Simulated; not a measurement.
### Question
YSi2Ru2 in space group I4/mmm (No. 139; Y on 2a, Si on 4e, Ru on 4d) is relaxed with DFT-r²SCAN with PAW potentials. What lattice parameters of the conventional cell result?

### Answer
a = 4.165 Å, c = 9.537 Å.

### Question
Give the free coordinates with the occupied sites.

### Answer
In one choice of origin and axes:

```json
[
 {"atom": "Y", "site": "2a", "symmetry": "4/mmm", "x": "0.0000", "y": "0.0000", "z": "0.0000"},
 {"atom": "Si", "site": "4e", "symmetry": "4mm", "x": "0.0000", "y": "0.0000", "z": "0.3669"},
 {"atom": "Ru", "site": "4d", "symmetry": "-4m2", "x": "0.0000", "y": "0.5000", "z": "0.2500"}
]
```

### Question
Is it a metal or does it have a gap at this level?

### Answer
No gap at this level.

The first step of the workflow began from a Materials Project structure, measured or hypothetical; the Crystallography Open Database files this formula in space group No. 139, but the cells were not matched. Whether it is the stable phase at ambient conditions was not checked. The r²SCAN relaxation kept the symmetry of its start; whether a distortion lowers the energy is not shown. No spin polarisation was allowed. Scalar-relativistic: spin–orbit coupling is off unless named, which matters more the heavier the elements.

Potentials: the later of the program's two PAW sets.
